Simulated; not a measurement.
A starting guess for In2TeO2:

```xyz
5
Lattice="3.8019 0.0000 0.0000 -1.9009 3.2925 0.0000 0.0000 0.0000 6.5189" Properties=species:S:1:pos:R:3 pbc="T T T"
In     1.9009     1.0975     5.0872
In     0.0000     2.1950     1.4317
Te     0.0000     0.0000     3.2595
O      1.9009     1.0975     0.8355
O      0.0000     2.1950     5.6834
```

Problem. What pressure and largest force component does DFT-PBEsol with PAW potentials find here?

Solution. 5.7 GPa and 2.29 eV/Å.

Problem. Cell and atoms are relaxed under the start's symmetry. What changes?

Solution. The volume grows by 6.8 % and the energy changes by -113 meV/atom; space group P-3m1. Structure at the end of this first relaxation, on a coarse k-mesh:
```xyz
5
Lattice="3.7393 0.0000 0.0000 -1.8697 3.2384 0.0000 0.0000 0.0000 7.1948" Properties=species:S:1:pos:R:3 pbc="T T T"
In     1.8697     1.0795     5.8151
In     0.0000     2.1589     1.3797
Te     0.0000     0.0000     3.5974
O      1.8697     1.0795     0.8551
O      0.0000     2.1589     6.3397
```

The start of the workflow was typed in or built on a structure type; neither database checked (COD, Materials Project) lists it. Its standing as an ambient phase is unchecked. The PBEsol relaxation kept the symmetry of its start; whether a distortion lowers the energy is not shown. Scalar-relativistic: spin–orbit coupling is off unless named, which matters more the heavier the elements.

Potentials: the later of the program's two PAW sets.
